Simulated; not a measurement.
The calculation used an electronic-structure code, DFT PBE, scalar-relativistic, plane waves, PAW. Settings: cutoff 420 eV, Γ-centred meshes spaced at most about 0.3 Å⁻¹, and about 0.25 Å⁻¹ or finer for metals (2π included), Gaussian smearing. Spin is collinear.

Temperature and zero-point effects are left out.

Two forms of KFe₃ were relaxed alike.

A. (parallel moments up to 2.9 μB)

```
CELL_PARAMETERS angstrom
5.18293 0.00000 0.00000
0.00000 5.18293 0.00000
0.00000 0.00000 5.18293
ATOMIC_POSITIONS crystal
K 0.00000 0.00000 0.00000
K 0.50000 0.50000 0.50000
Fe 0.00000 0.50000 0.25000
Fe 0.00000 0.50000 0.75000
Fe 0.25000 0.00000 0.50000
Fe 0.75000 0.00000 0.50000
Fe 0.50000 0.75000 0.00000
Fe 0.50000 0.25000 0.00000
```

B. (parallel moments up to 2.8 μB)

```
CELL_PARAMETERS angstrom
4.05953 0.00000 0.00000
0.00000 4.05953 0.00000
0.00000 0.00000 4.05953
ATOMIC_POSITIONS crystal
K 0.00000 0.00000 0.00000
Fe 0.00000 0.50000 0.50000
Fe 0.50000 0.00000 0.50000
Fe 0.50000 0.50000 0.00000
```

Question: Which is lower in energy, and by how much?

Answer: B is lower, by 91 meV/atom. A has the A15 type, space group Pm-3n (No. 223), 17.4 Å³/atom and no gap on its mesh; B has the Cu3Au (L1_2) type, space group Pm-3m (No. 221), 16.7 Å³/atom and no gap. Counting all near atoms (those within 1.25 times the shortest distance at each site; a plus sign parts nearer from farther groups), A has K 12, Fe 2+12 and B has K 12, Fe 12. The denser one is the lower, and pressure would at first widen the difference. Even the lower one lies +1.36 eV/atom against the reference forms of the elements (uncorrected), so neither is stable at this level. In A, K is surrounded by 12 Fe at 2.90 Å; around Fe lie 2 Fe at 2.59 Å, 4 K at 2.90 Å and 8 Fe at 3.17 Å. In B, K has 12 Fe at 2.87 Å and 6 K at 4.06 Å; Fe is surrounded by 4 K at 2.87 Å and 8 Fe at 2.87 Å. Both come from invented guesses.

The magnetic state reached may not be the lowest. Cells relaxed within their symmetry can be saddle points. Some candidate types were left out of the draw beforehand, so a known form may be missing.
